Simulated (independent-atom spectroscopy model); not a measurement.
## CaCo₂Ge₂: photoelectron survey

Material: CaCo₂Ge₂, density 6.308 g/cm³ (from a DFT-relaxed cell). Simulated survey. Each area is atoms × Dirac-Hartree-Slater cross section × dipole angular factor (unpolarised light) × TPP-2M mean free path, with flat transmission and tabulated elemental binding energies, so there are no chemical shifts. The TPP-2M gap parameter is set to 0, which shortens the paths if the solid is an insulator. Listed are full shells bound by more than 14 eV, with kinetic energy above 150 eV and area above 1 % of the strongest (a doublet is listed only if both partners pass the cuts on binding and kinetic energy, and then whole if its stronger partner passes 1 %); Auger lines and the 2s levels of N, O and F are left out, and shallow levels are bands in real solids.

Conditions: photon energy 1486.7 eV, 54.7° between source and analyser.

Peaks as binding energy (eV) (assignment, relative intensity): 25.4 (Ca 3p, 3.4), 29.2 (Ge 3d5/2, 11.4), 29.8 (Ge 3d3/2, 7.8), 44.3 (Ca 3s, 2.4), 58.9 (Co 3p3/2, 17.0), 59.9 (Co 3p1/2, 8.8), 101.0 (Co 3s, 10.8), 120.8 (Ge 3p3/2, 31.1), 124.9 (Ge 3p1/2, 16.1), 180.1 (Ge 3s, 15.5), 346.2 (Ca 2p3/2, 18.7), 349.7 (Ca 2p1/2, 9.6), 438.4 (Ca 2s, 14.0), 778.1 (Co 2p3/2, 97.5), 793.2 (Co 2p1/2, 49.7), 925.1 (Co 2s, 33.1), 1217.0 (Ge 2p3/2, 100.0), 1248.1 (Ge 2p1/2, 48.0).

Task: How do the shares of the listed intensity compare with the atomic fractions?

Result: Ge: 46.5 % of the intensity, 40.0 % of the atoms; Co: 43.8 % of the intensity, 40.0 % of the atoms; Ca: 9.7 % of the intensity, 20.0 % of the atoms. Subshell cross sections and mean free paths differ from peak to peak.
